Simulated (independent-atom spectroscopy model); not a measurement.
X-ray reflectivity of Al₂O₃ / InP

Simulated: specular X-ray reflectivity by Parratt recursion with Névot-Croce roughness and Henke factors; no beam divergence or background; θ is the grazing angle of incidence, not 2θ. Photon energy 17479.3 eV; layers from the top.

```csv
layer,density (g/cm³),thickness (nm),roughness of its top (nm)
Al₂O₃,3.9,13.3,0.29
InP,4.81,substrate,0.81
```

(θ (°), log₁₀ R): (0.080, 0.00), (0.110, 0.00), (0.140, -0.58), (0.170, -1.37), (0.200, -1.63), (0.230, -2.01), (0.260, -2.37), (0.290, -2.56), (0.320, -2.66), (0.350, -2.83), (0.380, -3.07), (0.410, -3.26), (0.440, -3.35), (0.470, -3.42), (0.500, -3.55), (0.530, -3.72), (0.560, -3.85), (0.590, -3.92), (0.620, -3.99), (0.650, -4.10), (0.680, -4.22), (0.710, -4.32), (0.740, -4.39), (0.770, -4.46), (0.800, -4.55), (0.830, -4.65), (0.860, -4.73), (0.890, -4.80), (0.920, -4.87), (0.950, -4.95), (0.980, -5.03), (1.010, -5.11), (1.040, -5.17), (1.070, -5.24), (1.100, -5.31), (1.130, -5.39), (1.160, -5.46), (1.190, -5.53), (1.220, -5.59), (1.250, -5.66), (1.280, -5.73), (1.310, -5.80), (1.340, -5.87), (1.370, -5.93), (1.400, -6.00), (1.430, -6.07), (1.460, -6.13), (1.490, -6.20), (1.520, -6.26), (1.550, -6.33), (1.580, -6.40), (1.610, -6.46), (1.640, -6.53), (1.670, -6.60), (1.700, -6.66), (1.730, -6.73), (1.760, -6.79), (1.790, -6.86), (1.820, -6.93), (1.850, -6.99)

The reflectivity stays below one half from 0.14° on. Away from its ends the grid shows no minima deeper than 0.02 in log₁₀ R, and log₁₀ R is -7.0 at 1.85°.
